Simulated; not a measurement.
How far is this Sr2Mg from the hull?

The calculation used an electronic-structure code, DFT PBE, scalar-relativistic, plane waves, PAW. Settings: cutoff 420 eV, Γ-centred meshes spaced at most about 0.3 Å⁻¹, and about 0.25 Å⁻¹ or finer for metals (2π included), Gaussian smearing. No spin polarisation.

The zero of energy is the elements' standard structures at the same level; no fitted shifts are applied.

Temperature and zero-point effects are left out.

The competitors are the elements and 8 reference phases of this chemical system (from databases or known types: Sr2Mg, Sr2Mg17, Sr3Mg, Sr5Mg, Sr6Mg23, SrMg, SrMg2, SrMg5), relaxed at the same level; some compounds that the Crystallography Open Database lists (Sr9Mg38, SrMg4) aren't among them, so the margin is a lower bound.

The candidate was reached from: Mg2Si type (Fm-3m).

```
Sr Mg
1.0
     0.00000    4.20095    4.20095
     4.20095    0.00000    4.20095
     4.20095    4.20095    0.00000
Sr Mg
2 1
Direct
  0.25000 0.25000 0.25000
  0.75000 0.75000 0.75000
  0.00000 0.00000 0.00000
```

Question: Is it stable, and against what?

Answer: Not stable. Its formation energy is 0.151 eV/atom. The lowest competing mixture at this composition is this:

```
phase         space group             source  share of atoms  ΔE_f (eV/atom)
   Sr                   -            element          0.5000           0.000
SrMg2  P6_3/mmc (No. 194)  Materials Project          0.5000          -0.108
```

The mixture lies at -0.054 eV/atom, and the candidate lies at least 0.20 eV/atom above it. The candidate matches no cell in the subsets of the Crystallography Open Database and the Materials Project at hand. The margin is far too high for a likely synthesis. It has the fluorite type.
